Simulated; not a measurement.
# OsW2 (P-3m1)

These are results of DFT PBE, scalar-relativistic, plane waves, PAW, not measurements.

Cutoff 420 eV; k points 18×18×8 on the computed 3-atom cell (Γ-centred); Gaussian smearing, width 0.10 eV; no spin polarisation.

The structure is relaxed at this level of theory with its symmetry kept, and needn't be the ground state of this composition.

```cif
data_structure
_symmetry_space_group_name_H-M 'P 1'
_symmetry_Int_Tables_number 1
_cell_length_a 2.7902
_cell_length_b 2.7902
_cell_length_c 6.9715
_cell_angle_alpha 90.000
_cell_angle_beta 90.000
_cell_angle_gamma 120.000
_cell_volume 47.00
loop_
_atom_site_label
_atom_site_type_symbol
_atom_site_fract_x
_atom_site_fract_y
_atom_site_fract_z
_atom_site_occupancy
Os1 Os 0.00000 0.00000 0.00000 1
W1 W 0.66667 0.33333 0.67728 1
W2 W 0.33333 0.66667 0.32272 1
```

- Space group: P-3m1 (No. 164)
- Volume per atom: 15.67 Å³
- Formation energy from the elements' standard states (uncorrected): +0.218 eV/atom
- Kohn–Sham band gap: none (metal)
- Density of states at the Fermi level: 1.7 states/eV per cell
- Orbital (Löwdin) character within 0.5 eV of the Fermi level: W 5d 61 %, Os 5d 27 %, unprojected 6 %
- Bader charge by site (e): Os (1 in the cell) -0.52, W (2 in the cell) 0.26

Spin-orbit coupling is left out, which matters for the bands of heavy elements.

The cell was found from a structure generator's guess, not taken from experiment. Löwdin shares on free-atom orbitals overweight diffuse shells.

Wall-clock times with 3 atoms in the input, where recorded: PBE single point, 2.3 min; PBE cell relaxation, 4.1 min. They ran on one thread of Intel Xeon at 2.5 GHz (Skylake/Cascade Lake). Launch command: `dft run input.yaml --threads 1 --pin off --max-ram 2560MiB --backend cpu --events-out ev --progress --plain --runs-dir out`. This isn't a like-for-like benchmark. The hosts were shared, so the times are rough. The program was a development build.
